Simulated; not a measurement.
## BiF3-type RaHg₃

The computed numbers are results of PBEsol, scalar-relativistic (no spin polarisation) in a plane-wave PAW code at 600 eV, Γ-centred 8×8×8 mesh, 0.05 eV Gaussian smearing. The datasets are the program's generated set soft_2.

```xyz
4
Lattice="0.0000 3.9008 3.9008 3.9008 0.0000 3.9008 3.9008 3.9008 0.0000" Properties=species:S:1:pos:R:3 pbc="T T T"
Ra    0.0000    0.0000    0.0000
Hg    3.9008    3.9008    3.9008
Hg    1.9504    1.9504    1.9504
Hg    5.8512    5.8512    5.8512
```

The cell came from substitution into a structure type; no database entry of this phase was matched, which doesn't show that none exists.

The cell is relaxed to zero pressure at this level.

The cell has space group Fm-3m (read at 0.01 Å). In it the stress is -0.01, -0.01, -0.01, 0.00, 0.00, 0.00 GPa and the largest force component 0.000 eV/Å. Each change below starts from this cell, without further relaxation. Stress is in GPa, positive in compression, in the order xx, yy, zz, yz, xz, xy; energies are counted from the cell above and are free energies with the smearing's entropy, which match forces and stress in a metal.

Task: One atom was moved along a Cartesian axis, and these forces appeared. Which atom, and about how far?
```tsv
atom	Fx (eV/Å)	Fy	Fz
Ra1	0.000	0.314	0.000
Hg2	0.000	0.048	0.000
Hg3	0.000	-0.331	0.000
Hg4	0.000	-0.032	0.000
```

Result: Atom 3 (Hg) is moved by 0.20 Å along y; the energy changes by 30.9 meV per cell.

Task: What stress follows from an engineering strain of -1 % in zz, atoms carried along?

Result: 0.35, 0.35, 0.27, 0.00, 0.00, 0.00 GPa; the energy changes by 1.0 meV per cell.
The stress across the strain changes more than along it (C12 over C11 with clamped atoms), which a stable cubic crystal can't show: the cell is unstable or the mesh too coarse.
The change of the stress over the strain gives a clamped-atom stiffness of about 28 GPa for this component, a secant value that lies under the elastic constant in tension and over it in compression, by several per cent for each per cent of strain.

These numbers lack spin–orbit coupling.

Cost: 3 timed runs behind this (PBEsol single point; inputs of 4 atoms) needed 17 to 39 s of wall time each, on 4 threads (processor not recorded). The program was a development build.
